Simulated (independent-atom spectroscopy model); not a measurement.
X-ray reflectivity of TiN / Nb / Si

Simulated: specular X-ray reflectivity by Parratt recursion with Névot-Croce roughness and Henke factors; no beam divergence or background; θ is the grazing angle of incidence, not 2θ. Photon energy 17479.3 eV; layers from the top.

```csv
layer,density (g/cm³),thickness (nm),roughness of its top (nm)
TiN,4.84,4.43,0.9
Nb,7.54,18.2,0.9
Si,2.33,substrate,0.7
```

| θ (°) | log₁₀ R |
| --- | --- |
| 0.07 | -0.01 |
| 0.09 | -0.01 |
| 0.11 | -0.01 |
| 0.13 | -0.02 |
| 0.15 | -0.04 |
| 0.17 | -0.19 |
| 0.19 | -2.13 |
| 0.21 | -1.22 |
| 0.23 | -1.66 |
| 0.25 | -2.64 |
| 0.27 | -2.04 |
| 0.29 | -2.32 |
| 0.31 | -3.55 |
| 0.33 | -2.60 |
| 0.35 | -2.44 |
| 0.37 | -2.87 |
| 0.39 | -5.78 |
| 0.41 | -3.08 |
| 0.43 | -2.85 |
| 0.45 | -3.13 |
| 0.47 | -4.21 |
| 0.49 | -3.97 |
| 0.51 | -3.44 |
| 0.53 | -3.53 |
| 0.55 | -4.12 |
| 0.57 | -5.61 |
| 0.59 | -4.24 |
| 0.61 | -4.12 |
| 0.63 | -4.45 |
| 0.65 | -5.21 |
| 0.67 | -4.93 |
| 0.69 | -4.73 |
| 0.71 | -4.98 |
| 0.73 | -5.51 |
| 0.75 | -5.33 |
| 0.77 | -5.14 |
| 0.79 | -5.32 |
| 0.81 | -5.94 |
| 0.83 | -6.01 |
| 0.85 | -5.61 |
| 0.87 | -5.63 |
| 0.89 | -6.02 |
| 0.91 | -6.70 |
| 0.93 | -6.35 |
| 0.95 | -6.14 |
| 0.97 | -6.30 |
| 0.99 | -6.75 |
| 1.01 | -7.04 |
| 1.03 | -6.82 |
| 1.05 | -6.82 |

The reflectivity stays below one half from 0.19° on. Away from its ends the grid shows 11 minima deeper than 0.02 in log₁₀ R, and log₁₀ R is -6.8 at 1.05°.
